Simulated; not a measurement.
Screening note. Bulk modulus and its pressure derivative give the pressure that a small compression needs; a soft, simple solid makes a sensitive pressure gauge, a stiff one a good anvil or seat.

The reference row is MgO. Hydrostatic compression by 5 % of the volume (V₀/V = 1.0526), no change of phase.

Methods, by column: B₀, B₀′: r²SCAN, Birch–Murnaghan fit of energy against volume; volume per atom: r²SCAN, relaxed cell.

Runs started from generated or typed cells of the structure named: MgO; ZrO2; β-Si3N4. Whether these are the forms stable at ambient conditions was not checked: HfRu (CsCl type); RuSb (Pnma, oP8); ZrRuSi (P-62m, hP9). No claim is made that these are known or stable phases: Ru2Si (Pnma, oP12). Over 15 meV/atom above the lowest phase of their formula at hand: ZrO2 (27 meV/atom, r²SCAN), AlN (24 meV/atom, r²SCAN). Known as high-temperature phases, here as static cells: ZrO2. Spin–orbit coupling is left out unless named.

Working rules: linear estimate = B₀ × compression; P = (B₀/B₀′)[(V₀/V)^B₀′ − 1]; modulus under load = B₀ + B₀′P; relative pressure = P/P_ref.

| crystal | B₀ (GPa) | B₀′ | V (Å³/atom) | linear estimate (GPa) | Murnaghan pressure (GPa) | modulus there (GPa) | pressure (relative) |
|---|---|---|---|---|---|---|---|
| MgO (rock salt), reference | 167 | 4.1 | 9.29 | 8.4 | 9.527 | 206 | 1.00 |
| HfRu (CsCl type) | 206 | 4.1 | 16.85 | 10 | 11.75 | 254 | 1.23 |
| ZrO2 (P4₂/nmc) | 179 | 5.9 | 11.30 | 9.0 | 10.71 | 242 | 1.12 |
| RuSb (Pnma, oP8) | 153 | 4.6 | 18.52 | 7.7 | 8.845 | 194 | 0.93 |
| β-Si3N4 | 254 | 3.8 | 10.40 | 13 | 14.38 | 309 | 1.51 |
| AlN (zinc blende) | 210 | 3.8 | 10.43 | 11 | 11.89 | 255 | 1.25 |
| ZrRuSi (P-62m, hP9) | 201 | 4.2 | 15.87 | 10 | 11.50 | 249 | 0.79 |
| Ru2Si (Pnma, oP12) | 273 | 5.2 | 12.98 | 14 | 16.04 | 356 | 1.68 |

Check the column «pressure (relative)» against the rules: one row is wrong. Find and correct it.

The row of ZrRuSi (P-62m, hP9) shows 0.79. From its own inputs, relative pressure: 11.50/9.527 = 1.21. The other rows agree with the rules.

With the correction: In order of relative pressure, highest first: Ru2Si (Pnma, oP12) (1.68 ± 0.086), β-Si3N4 (1.51 ± 0.077), AlN (1.25 ± 0.064) ≈ HfRu (CsCl type) (1.23 ± 0.063) ≈ ZrRuSi (P-62m, hP9) (1.21 ± 0.062), ZrO2 (1.12 ± 0.058), MgO (1.00 ± 0.051), RuSb (Pnma, oP8) (0.93 ± 0.047). The ± follows from allowances picked for this note (B₀ 5 %, B₀′ 0.4), carried to first order and added in quadrature, each row's own inputs moving alone; ≈ joins neighbours closer than their two ± added in quadrature. At the edge of that rule, so that a last digit could turn the call: ZrRuSi (P-62m, hP9) and ZrO2; MgO and RuSb (Pnma, oP8).

B₀′ is the least certain number of such a fit, often by half a unit. Where several phases of a formula are at hand, those over 0.1 eV/atom above the lowest were not drawn (by r²SCAN where it compared them, else by the largest value; a layered or molecular lowest phase counts only with a dispersion term); other phases could lie lower still. Rows were sampled with a lean to familiar crystals, related or not, whatever their agreement with measurement; tables with many equal figures were not kept. Limits of the draw: no layered crystals, B₀′ of 2 to 8; no unfamiliar magnets, and cubic perovskites only if shown or known to be stable. As a rule kept out of such tables: 4f compounds, open-shell compounds run without a Hubbard term, cells found unstable in the tests at hand, cells close to a higher symmetry, and runs set to a pressure or over 12 % in volume from the crystal's fullest run.
